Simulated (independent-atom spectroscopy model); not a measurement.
Calculated: specular X-ray reflectivity by Parratt recursion with Névot-Croce roughness and Henke factors; no beam divergence or background; θ is the grazing angle of incidence, not 2θ. Photon energy 8047.8 eV (λ = 1.5406 Å).

Task: A film of TiO₂ lies on Si (density 2.33 g/cm³, roughness 0.53 nm). What thickness, density and surface roughness give this curve?

(θ (°), log₁₀ R): (0.100, -0.02), (0.150, -0.03), (0.200, -0.05), (0.250, -0.20), (0.300, -0.50), (0.350, -1.03), (0.400, -1.86), (0.450, -2.29), (0.500, -2.09), (0.550, -2.13), (0.600, -2.39), (0.650, -2.87), (0.700, -3.52), (0.750, -3.42), (0.800, -3.18), (0.850, -3.19), (0.900, -3.40), (0.950, -3.85), (1.000, -4.65), (1.050, -4.54), (1.100, -4.14), (1.150, -4.06), (1.200, -4.21), (1.250, -4.59), (1.300, -5.44), (1.350, -5.94), (1.400, -5.09), (1.450, -4.89), (1.500, -4.96), (1.550, -5.24), (1.600, -5.86), (1.650, -7.05), (1.700, -6.05), (1.750, -5.72), (1.800, -5.70), (1.850, -5.88), (1.900, -6.27), (1.950, -6.81), (2.000, -6.78), (2.050, -6.51), (2.100, -6.44), (2.150, -6.53), (2.200, -6.77), (2.250, -7.08), (2.300, -7.25), (2.350, -7.19), (2.400, -7.14), (2.450, -7.20), (2.500, -7.34), (2.550, -7.54)

Result: The curve was made with thickness 13.6 nm, density 3.87 g/cm³ and roughness 0.87 nm. In a fit the fringe spacing fixes the thickness, the fringe contrast, and the critical angle where the film's is the higher one, the density, and the decay at high angle the roughness. Three successive clear minima on this grid, from 1.65° to 2.3°, give λ/(2Δsin θ) ≈ 14 nm without a refraction correction.
